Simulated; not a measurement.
Consider the following.

KNdS₂:
```
KNdS2
1.0
    2.09301     1.20840     7.30275
   -2.09301     1.20840     7.30275
    0.00000    -2.41680     7.30275
K Nd S
1 1 2
Direct
  0.00000   0.00000   0.00000
  0.50000   0.50000   0.50000
  0.23542   0.23542   0.23542
  0.76458   0.76458   0.76458
```
Starting moments (μB, in the order of the atoms K Nd S S): 0.0 3.1 -0.1 -0.1.

This is the r²SCAN-relaxed structure.

Question: All from DFT-r²SCAN with PAW potentials, unless another level is named. Predict the band gap.

Answer: 1.86 eV (smallest direct gap 1.86 eV).

Question: What about the conduction-band minimum?

Answer: at L (3 equivalent valleys).

Question: Give the valence-band maximum.

Answer: at F.

Space group R-3m. The workflow started from an entry of the Crystallography Open Database (COD, 301 K). Its standing as an ambient phase is unchecked. The cell was relaxed with r²SCAN under the symmetry of its start; whether a distortion lowers the energy is not shown. Spin order of the final state: ferromagnetic, the only order run, not a proven ground state. The cell computed holds one magnetic atom, so no antiferromagnetic order was within reach. Caveat: open 4f shells can settle in a state that is not the lowest. Other orbital occupations within this spin state were not tried. No Hubbard U is applied. Point labels and valley counts follow the cell and symmetry of the run, lower than the named group. Scalar-relativistic: spin–orbit coupling is off unless named, which matters more the heavier the elements.

Potentials: the later of the program's two PAW sets.
